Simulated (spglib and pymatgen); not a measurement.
**ZnCl₂ structure problem**

The cell below is in an arbitrary setting: basis, origin, orientation and order of atoms are not standard.

```
ZnCl2
1.0
    0.00000    -5.59512     9.88308
    0.00000     0.00000    -9.88308
    5.59512     0.00000     0.00000
Cl Zn
8 4
Cartesian
  3.53919  -3.09511  -0.46628
  0.64445  -2.99792  -2.93705
  3.53919  -2.90073   4.47526
  0.74163  -0.29755  -5.40782
  0.83882  -2.99792   2.00449
  3.44201  -0.20036  -7.87859
  3.63638  -0.20036  -2.93705
  0.74163  -0.10317  -0.46628
  4.93797  -4.39670  -1.70167
  4.93797  -1.59914  -4.17244
  2.14041  -4.39670   0.76910
  2.14041  -1.59914  -6.64321
```

Problem. What is the symmetry of this crystal? Give space group, standard cell and sites.

Solution. Tetragonal, point group -42m, Pearson symbol tI12; the primitive cell holds 6 atoms. Sites, in one of the equivalent choices of origin:

Space group I-42d (No. 122); a = b = 5.5951 Å, c = 9.8831 Å, α = β = γ = 90.00°

| atom | site | symmetry | x | y | z |
|---|---|---|---|---|---|
| Zn | 4a | -4.. | 0.0000 | 0.0000 | 0.0000 |
| Cl | 8d | .2. | 0.2500 | 0.2674 | 0.3750 |

The structure is the DFT-relaxed one (GGA, GGA+U or r2SCAN) of Materials Project entry mp-22909. Analysis: spglib and pymatgen, 0.01 Å.
